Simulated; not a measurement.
## How far is this Ga₂BSb₃ from the hull?

Level of theory: DFT PBE, scalar-relativistic, plane waves, PAW. All cells share a 420 eV cutoff and Γ-centred k meshes spaced at most about 0.3 Å⁻¹ (about 0.25 or finer for metals, 2π included). No spin polarisation.

Formation energies are uncorrected and refer to the elements' standard structures at the same level.

All energies are static (0 K, no zero-point motion). These runs have no spin–orbit coupling, which can matter for Sb.

The competitors are the elements and 3 reference phases of this chemical system (from databases or known types: Ga3Sb, GaSb, GaSb3), relaxed at the same level; other known phases may be missing.

The candidate was reached from: Ga and B ordered on wurtzite sites.

```
Ga B Sb
1.0
     6.23322   -3.59602    0.00000
     6.23322    3.59602    0.00000
     0.00000    0.00000    6.80550
Ga B Sb
4 2 6
Direct
  0.17430 0.50404 0.00099
  0.49596 0.82569 0.00099
  0.82569 0.49596 0.50099
  0.50404 0.17430 0.50099
  0.85210 0.14790 0.99625
  0.14790 0.85210 0.49625
  0.15791 0.54349 0.39242
  0.45651 0.84209 0.39242
  0.86231 0.13769 0.34163
  0.84209 0.45651 0.89242
  0.13769 0.86231 0.84163
  0.54349 0.15791 0.89242
```

Task: Where does it stand against these competitors?

Result: Not stable. Its formation energy is 0.073 eV/atom. The lowest competing mixture at this composition is this:

```csv
phase,space group,source,share of atoms,ΔE_f (eV/atom)
B,-,element,0.1667,0.000
Sb,-,element,0.1667,-0.0015
GaSb,F-43m (No. 216),COD,0.6667,-0.166
```

The lowest database cell of Sb (-0.0015) lies slightly below the reference, hence the non-zero entry.

The mixture lies at -0.111 eV/atom, and the candidate lies 184 meV/atom above it (185 meV/atom from unrounded values). The candidate matches no cell in the subsets of the Crystallography Open Database and the Materials Project at hand. It is metastable at best. Whether it is a true minimum wasn't tested by phonons.
